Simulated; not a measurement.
Method: DFT PBE, scalar-relativistic, plane waves, PAW. Settings: cutoff 420 eV, Γ-centred meshes spaced at most about 0.3 Å⁻¹, and about 0.25 Å⁻¹ or finer for metals (2π included), Gaussian smearing. Spin is collinear in cells that carry moments; the others ran without spin or lost their moments.

Temperature and zero-point effects are left out.

Compare these two cells of LiYbN, each relaxed at this level.

A. (no moments)

Space group P4/mmm (No. 123). a = 3.371 Å, b = 3.371 Å, c = 4.090 Å, α = 90.00°, β = 90.00°, γ = 90.00°
```tsv
atom	site	symmetry	x	y	z
Li	1d	4/mmm	0.5000	0.5000	0.5000
Yb	1a	4/mmm	0.0000	0.0000	0.0000
N	1c	4/mmm	0.5000	0.5000	0.0000
```

B. (no moments)

Space group P-6m2 (No. 187). a = 3.491 Å, b = 3.491 Å, c = 3.514 Å, α = 90.00°, β = 90.00°, γ = 120.00°
```
atom  site  symmetry       x       y       z
  Li    1f      -6m2  0.6667  0.3333  0.5000
  Yb    1a      -6m2  0.0000  0.0000  0.0000
   N    1d      -6m2  0.3333  0.6667  0.5000
```

Question: Which would you expect to be lower, and how large is the difference?

Answer: A is lower, by 198 meV/atom. A has space group P4/mmm (No. 123), 15.5 Å³/atom and no gap on its mesh; B has space group P-6m2 (No. 187), 12.4 Å³/atom and no gap. Counting N atoms around Li and Yb (those within 1.25 times the shortest such distance or 1.15 times the sum of covalent radii), A has Li 2, Yb 4 and B has Li 3, Yb 6. The lower one is the more open, so pressure narrows the difference. In A, around Li lie 2 N at 2.05 Å and 8 Yb at 3.14 Å; Yb has 4 N at 2.38 Å, 8 Li at 3.14 Å, 4 Yb at 3.37 Å and 2 Yb at 4.09 Å; N is surrounded by 2 Li at 2.05 Å and 4 Yb at 2.38 Å. In B, Li has 3 N at 2.02 Å and 6 Yb at 2.67 Å; Yb is surrounded by 6 Li at 2.67 Å, 6 N at 2.67 Å and 8 Yb at 3.49–3.51 Å; N is surrounded by 3 Li at 2.02 Å and 6 Yb at 2.67 Å. Both come from invented guesses.

The 4f shell of Yb is treated without a Hubbard U. The magnetic state reached may not be the lowest. Cells relaxed within their symmetry can be saddle points. Some types were kept out of the candidates beforehand, so the set may lack a known form.
